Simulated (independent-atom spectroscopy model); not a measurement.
Calculated thin-foil intensities (RBEB ionisation, xraylib yields and rates) for an ideal detector. Only a fixed set of main lines is modelled (Kα, Kβ; from Sc Lℓ, Lη, Lα, Lβ1-4,6,15, Lγ1-3; from Gd Mα and Mβ, which are rough), and Siegbahn partners within 80 eV are merged at their weighted mean. Lines under 0.5 % are left out. Conditions: 100 keV beam, spectrum up to 20 keV.

Question: Every element of the compound shows at least one peak. Which elements are present, and in what ratio?

| energy (keV) | relative intensity |
| --- | --- |
| 0.525 | 92.5 |
| 0.884 | 3.3 |
| 0.907 | 1.2 |
| 1.012 | 57.9 |
| 1.035 | 22.5 |
| 1.107 | 3.0 |
| 3.954 | 3.9 |
| 4.331 | 1.2 |
| 4.465 | 100.0 |
| 4.827 | 44.3 |
| 4.897 | 17.4 |
| 4.994 | 0.87 |
| 5.157 | 15.8 |
| 5.531 | 7.2 |
| 5.804 | 4.0 |
| 8.631 | 46.8 |
| 9.572 | 6.4 |

In this model the signal per atom, relative to the largest, is 0.532 for the peak at 0.525, 1.00 for the peak at 1.012, 0.863 for the peak at 4.465.

Answer: Ba₂ZnO₃. Assignments: 0.525 O Kα1,2, 0.884 Zn Lℓ, 0.907 Zn Lη, 1.012 Zn Lα1,2, 1.035 Zn Lβ1, 1.107 Zn Lβ3,4, 3.954 Ba Lℓ, 4.331 Ba Lη, 4.465 Ba Lα1,2, 4.827 Ba Lβ1, 4.897 Ba Lβ3,4, 4.994 Ba Lβ6, 5.157 Ba Lβ2,15, 5.531 Ba Lγ1, 5.804 Ba Lγ2,3, 8.631 Zn Kα1,2, 9.572 Zn Kβ1,3. Intensity over signal per atom gives O 92.5/0.532 ≈ 170, Zn 57.9/1.00 ≈ 58, Ba 100.0/0.863 ≈ 120, in the ratio 3 : 1 : 2.
